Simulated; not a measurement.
Input and command of a plane-wave DFT calculation:

```yaml
crystal:
  lattice:
    - [4.570171, -2.613938, 0.0]
    - [4.570171, 2.613938, 0.0]
    - [-3.366183, 0.0, 4.859436]
  atoms:
    - { symbol: Mg, position: [0.664701, 0.335299, 0.0] }
    - { symbol: Mg, position: [0.837525, 0.835715, 0.503626] }
    - { symbol: Mg, position: [0.164285, 0.162475, 0.496374] }
    - { symbol: Ti, position: [0.341405, 0.005506, 0.007066], spin: 0.5 }
    - { symbol: Ti, position: [0.994494, 0.658595, 0.992934], spin: 0.5 }
    - { symbol: Ti, position: [0.497591, 0.502409, 0.5] }
basis:
  ecutwfc: 420
kpoints:
  mp_grid: { grid: [8, 8, 8] }
hamiltonian:
  xc: pbe
scf:
  occupations: { method: gaussian, width: 0.1 }
  lower_state_search: "off"
output:
  forces: true
  stress: true
  eigenvalues: true
  populations: true
magnetization:
  spin_polarized: true
```

```bash
dft run input.yaml --threads 1 --pin off --max-ram 2560MiB --backend cpu --events-out ev --progress --plain --runs-dir out
```

Processor: Intel(R) Xeon(R) CPU @ 2.80GHz (Skylake/Cascade Lake), 1 thread, on a host shared with other jobs.

Question: How long does it run, and how much memory does it take?

Answer: About 4.2 min on 1 thread of Intel(R) Xeon(R) CPU @ 2.80GHz (Skylake/Cascade Lake) (shared host), peak memory 1.1 GiB. It solves 41 bands at 150 k points (the mesh reduced by symmetry) with about 2275 plane waves, in 27 SCF iterations.
